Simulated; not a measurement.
InSb (wurtzite)

```yaml
crystal:
  lattice:
    - [4.62302, 0.00000, 0.00000]
    - [-2.31151, 4.00365, 0.00000]
    - [0.00000, 0.00000, 7.61264]
  atoms:
    - { symbol: In, position: [0.33333, 0.66667, 0.98800] }
    - { symbol: In, position: [0.66667, 0.33333, 0.48800] }
    - { symbol: Sb, position: [0.33333, 0.66667, 0.36200] }
    - { symbol: Sb, position: [0.66667, 0.33333, 0.86200] }
```

The volume is varied about the relaxed value V₀ at fixed cell shape. The atoms relax within the cell's symmetry.

Method: r2SCAN (plane waves to 500 eV, PAW, scalar-relativistic). k mesh 12×12×6 (Γ-centred), Fermi-Dirac smearing 0.05 eV. Energies are smeared free energies. Stress and pressure are positive under compression. With the shape held, the modulus is that of even scaling; a crystal free to change shape is softer. InSb was relaxed with its symmetry unable to fall. Spin-orbit coupling is left out, though Sb is heavy. The relaxation of InSb began in Cmc2_1 and ended in this group. This structure of InSb comes from the Materials Project and wasn't matched to a measured cell, so whether it has been observed is unchecked; the measured ambient cells at hand have space group No. 216. The zero of ΔE is the relaxed starting cell.

```
V (Å³/atom)  ΔE (meV/atom)
-----------  -------------
31.703            withheld
32.584                31.1
33.464                13.1
34.345                 3.1
35.225                 0.0
36.106                 2.8
36.987                10.8
37.867                23.3
38.748                39.6
```

**Question.** Fit a third-order Birch-Murnaghan form (E₀, V₀, B₀, B₀′ free) to the given rows and predict ΔE at V = 31.703.

**Answer.** Least squares on the 8 given rows: ΔE = E₀ + (9V₀B₀/16)·y²·[2 + (B₀′ − 4)y], y = (V₀/V)^(2/3) − 1, with V₀ = 35.225 Å³/atom, B₀ = 43.32 GPa (160.2 GPa = 1 eV/Å³; the term in eV is multiplied by 1000), B₀′ = 4.79, E₀ = -0.03 meV/atom; root-mean-square residual 0.02 meV/atom. At 31.703 the fit gives 58.3 meV/atom; the calculation gives 58.3 meV/atom, the same to the digits shown. For the pressure the fit gives 5.88 GPa against the computed 5.87 GPa.

(A scan under strain: stresses follow from slopes of the energy per volume, elastic moduli from its curvatures.)
